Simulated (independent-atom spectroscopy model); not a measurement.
Simulated survey. Each area is atoms × Dirac-Hartree-Slater cross section × dipole angular factor (unpolarised light) × TPP-2M mean free path, with flat transmission and tabulated elemental binding energies, so there are no chemical shifts. The TPP-2M gap parameter is set to 0, which shortens the paths if the solid is an insulator. At this photon energy non-dipole terms are ignored and TPP-2M is extrapolated. Listed are full shells bound by more than 14 eV, with kinetic energy above 150 eV and area above 1 % of the strongest (a doublet is listed only if both partners pass the cuts on binding and kinetic energy, and then whole if its stronger partner passes 1 %); Auger lines and the 2s levels of N, O and F are left out, and shallow levels are bands in real solids. Conditions: photon energy 2984.3 eV, 60° between source and analyser; density 7.512 g/cm³.

**Question.** Every element of the compound shows at least one peak. Which elements are present, and in what ratio?

```tsv
binding energy (eV)	relative intensity
14.8	2.1
17.0	1.1
29.2	2.7
29.8	1.9
30.3	1.3
47.3	10.9
50.5	5.8
81.4	6.7
89.9	10.6
92.6	7.5
120.8	16.8
124.9	8.9
178.6	14.1
180.1	13.3
192.0	7.4
253.5	6.7
307.2	34.1
311.9	23.9
496.5	61.6
521.3	32.4
628.1	29.5
780.5	54.1
795.7	38.1
1063.0	50.9
1137.0	25.4
1217.0	100.0
1248.1	52.2
1293.0	18.6
1414.6	51.8
```

In this model the signal per atom, relative to the largest, is 1.00 for the peak at 780.5, 0.924 for the peak at 1217.0, 0.569 for the peak at 496.5.

**Answer.** BaGe₂Rh₂. Assignments: 14.8 Ba 5p3/2, 17.0 Ba 5p1/2, 29.2 Ge 3d5/2, 29.8 Ge 3d3/2, 30.3 Ba 5s, 47.3 Rh 4p3/2, 50.5 Rh 4p1/2, 81.4 Rh 4s, 89.9 Ba 4d5/2, 92.6 Ba 4d3/2, 120.8 Ge 3p3/2, 124.9 Ge 3p1/2, 178.6 Ba 4p3/2, 180.1 Ge 3s, 192.0 Ba 4p1/2, 253.5 Ba 4s, 307.2 Rh 3d5/2, 311.9 Rh 3d3/2, 496.5 Rh 3p3/2, 521.3 Rh 3p1/2, 628.1 Rh 3s, 780.5 Ba 3d5/2, 795.7 Ba 3d3/2, 1063.0 Ba 3p3/2, 1137.0 Ba 3p1/2, 1217.0 Ge 2p3/2, 1248.1 Ge 2p1/2, 1293.0 Ba 3s, 1414.6 Ge 2s. Intensity over signal per atom gives Ba 54.1/1.00 ≈ 54, Ge 100.0/0.924 ≈ 110, Rh 61.6/0.569 ≈ 110, in the ratio 1 : 2 : 2.
